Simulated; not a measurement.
MgSe (wurtzite, P6_3mc), PBEsol in a plane-wave PAW code, all energies at zero smearing, with the estimated change up to a 700 eV cutoff added, with one set of potentials and settings (totals compare only within such a set). Cell of 4 atoms (2 Mg, 2 Se): -14677.410 eV.

```json
[
 {"element": "Mg", "reference phase": "P6_3/mmc, 2 atoms in the cell", "E (eV/atom)": "-1912.0525"},
 {"element": "Se", "reference phase": "P3_121, 3 atoms in the cell", "E (eV/atom)": "-5424.2168"}
]
```

Formation energy per atom, worked out: (-14677.410 − 2×(-1912.0525) − 2×(-5424.2168))/4 = -1.218 eV/atom (-117 kJ per mol of atoms), at 0 K, without zero-point energy or fitted corrections.

The workflow started from a Materials Project entry (that database holds measured and hypothetical structures alike); the Crystallography Open Database copy checked does not list it. COD files the formula under space group No. 225. Its standing as an ambient phase is unchecked. Symmetry was held in the PBEsol relaxation; whether a distortion lowers the energy is not shown. The references are the lowest solids computed at this level, not always the standard phases.

Potentials: the earlier of the program's two PAW sets. The files were generated under PBE; for other functionals the program regenerates the frozen cores, and for LDA and PBEsol the local potential too.
